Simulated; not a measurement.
Given:

ZrSe:
```
CELL_PARAMETERS angstrom
      3.31334     0.00000     0.00000
      0.00000     3.31334     0.00000
      0.00000     0.00000     3.31334
ATOMIC_POSITIONS crystal
  Zr 0.00000 0.00000 0.00000
  Se 0.50000 0.50000 0.50000
```

This is the PBEsol-relaxed structure.

**Question.** All from the unnamed program at the PBEsol level (PAW), unless another level is named. Predict the Hill bulk and shear moduli.

**Answer.** 135 and 103 GPa.

**Question.** Give the highest zone-centre frequency.

**Answer.** 156 cm⁻¹.

**Question.** Predict the elastic constants (relaxed ions, GPa).

**Answer.** C11 = 310, C12 = 47.8, C44 = 87.5.

Space group Pm-3m (CsCl type). The cell is a constructed one: a structure type filled with these elements; neither database checked (COD, Materials Project) lists it. Its standing as an ambient phase is unchecked. The cell was relaxed with PBEsol under the symmetry of its start; its stability against distortions is not shown here. The run is not spin-polarised. As this level gives no gap, shear constants depend on the k-mesh and smearing (Fermi–Dirac, 0.1 eV here). As this level gives no gap, phonon frequencies hold no LO–TO term and depend on the k-mesh and smearing (Fermi–Dirac, 0.1 eV here).

Potentials: the earlier of the program's two PAW sets. The files were generated under PBE; for other functionals the program regenerates the frozen cores, and for LDA and PBEsol the local potential too.
